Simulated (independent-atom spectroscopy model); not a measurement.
X-ray reflectivity of LiF / TiSi₂ / Au / VO₂ / GaN

Calculated: specular X-ray reflectivity by Parratt recursion with Névot-Croce roughness and Henke factors; no beam divergence or background; θ is the grazing angle of incidence, not 2θ. Photon energy 8047.8 eV; layers from the top.

```
layer  density (g/cm³)  thickness (nm)  roughness of its top (nm)
  LiF             2.39            2.13                       0.71
TiSi₂              3.9            16.1                       0.31
   Au            18.08             9.5                       0.31
  VO₂             4.04            7.25                       0.61
  GaN             6.15       substrate                       0.11
```

(θ (°), log₁₀ R): (0.080, -0.01), (0.110, -0.01), (0.140, -0.02), (0.170, -0.02), (0.200, -0.03), (0.230, -0.04), (0.260, -0.07), (0.290, -0.12), (0.320, -0.27), (0.350, -0.51), (0.380, -0.28), (0.410, -0.20), (0.440, -0.23), (0.470, -0.32), (0.500, -0.42), (0.530, -0.46), (0.560, -0.52), (0.590, -0.67), (0.620, -0.96), (0.650, -1.42), (0.680, -2.01), (0.710, -2.56), (0.740, -2.44), (0.770, -2.02), (0.800, -1.76), (0.830, -1.65), (0.860, -1.66), (0.890, -1.75), (0.920, -1.89), (0.950, -2.08), (0.980, -2.33), (1.010, -2.70), (1.040, -3.25), (1.070, -3.48), (1.100, -3.11), (1.130, -2.85), (1.160, -2.71), (1.190, -2.65), (1.220, -2.66), (1.250, -2.70), (1.280, -2.76), (1.310, -2.81), (1.340, -2.84), (1.370, -2.89), (1.400, -3.01), (1.430, -3.25), (1.460, -3.67), (1.490, -4.20), (1.520, -4.10), (1.550, -3.82), (1.580, -3.60), (1.610, -3.40), (1.640, -3.25), (1.670, -3.21), (1.700, -3.28), (1.730, -3.44), (1.760, -3.67), (1.790, -3.89), (1.820, -3.99), (1.850, -3.96)

The reflectivity stays below one half from 0.47° on. Away from its ends the grid shows 5 minima deeper than 0.02 in log₁₀ R, and log₁₀ R is -4.0 at 1.85°.
